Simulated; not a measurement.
## Field gradients along an isostructural series (Pnma)

All values are calculated (DFT, r2SCAN, plane waves and PAW, scalar-relativistic, 500 eV cutoff), not measured. The cells come from the Materials Project (computed, not necessarily observed phases), with the atoms as given. Spin–orbit coupling is left out. All compounds take space group Pnma with the same Wyckoff sites and nearly the same cell shape, and differ in the element M (F, Cl, Br). Sites are named by their Wyckoff letter. V_zz in 10²¹ V/m².

| M | compound | source | cell edges (Å) | first shell of Ca on a | Ca on a: V_zz (η) | K on c: V_zz (η) | M on d: V_zz (η) |
| --- | --- | --- | --- | --- | --- | --- | --- |
| F | KCaF3 | MP | 6.221, 8.716, 6.128 | 6 F at 2.24–2.25 Å | 0.42 (0.41) | -1.24 (0.35) | 0.77 (0.82) |
| Cl | KCaCl3 | MP | 7.592, 10.458, 7.209 | 6 Cl at 2.73–2.74 Å | -0.19 (0.69) | -0.76 (0.43) | 3.52 (0.17) |
| Br | KCaBr3 | MP | 8.059, 10.975, 7.590 | 6 Br at 2.88–2.90 Å | ? | ? | ? |

Task: Estimate the values withheld for KCaBr3.

Result: Ca on a: 0.29 (0.83); K on c: -0.68 (0.55); Br on d: 8.69 (0.14).

Run times: 3 timed runs behind this (inputs of 20 atoms) took 89 s to 4.8 min of wall time each, on one thread of Arm Neoverse V1 or Arm Neoverse V2. Launch command: `dft run input.yaml --threads 1 --pin off --max-ram 2560MiB --backend cpu --events-out ev --progress --plain --runs-dir out`. The hosts were shared, and the program was a development build.
